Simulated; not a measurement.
**BAs and its competing phases**

The calculation used DFT PBE, scalar-relativistic, plane waves, PAW. Settings: cutoff 420 eV, Γ-centred meshes spaced at most about 0.3 Å⁻¹, and about 0.25 Å⁻¹ or finer for metals (2π included), Gaussian smearing. No spin polarisation.

The zero of energy is the elements' standard structures at the same level; no fitted shifts are applied.

These are static total energies at zero pressure. The reference form of As is held partly by dispersion forces, which this level lacks.

The competitors are the elements and 2 reference phases of this chemical system (from databases or known types: B6As, BAs), relaxed at the same level; other known phases may be missing.

The candidate was reached from: 3-connected net, two elements alternating.

```cif
data_structure
_symmetry_space_group_name_H-M 'P 1'
_symmetry_Int_Tables_number 1
_cell_length_a 6.4044
_cell_length_b 6.4044
_cell_length_c 6.4044
_cell_angle_alpha 149.129
_cell_angle_beta 149.129
_cell_angle_gamma 44.222
_cell_volume 68.96
loop_
_atom_site_label
_atom_site_type_symbol
_atom_site_fract_x
_atom_site_fract_y
_atom_site_fract_z
_atom_site_occupancy
B1 B 0.33476 0.33476 0.00000 1
B2 B 0.08476 0.58476 0.50000 1
As1 As 0.16524 0.16524 0.00000 1
As2 As 0.91524 0.41524 0.50000 1
```

**Question.** Into what would it decompose?

**Answer.** Its formation energy is 0.550 eV/atom. The lowest competing mixture at this composition is this:

| phase | space group | source | share of atoms | ΔE_f (eV/atom) |
| --- | --- | --- | --- | --- |
| As | - | element | 0.4167 | -0.0005 |
| B6As | R-3m (No. 166) | Materials Project | 0.5833 | -0.174 |

The lowest database cell of As (-0.0005) lies slightly below the reference, hence the non-zero entry.

The mixture lies at -0.102 eV/atom, and the candidate lies 0.65 eV/atom above it. The candidate matches no cell in the subsets of the Crystallography Open Database and the Materials Project at hand. The margin is far too high for a likely synthesis. The Crystallography Open Database lists this formula in another space group (No. 216).
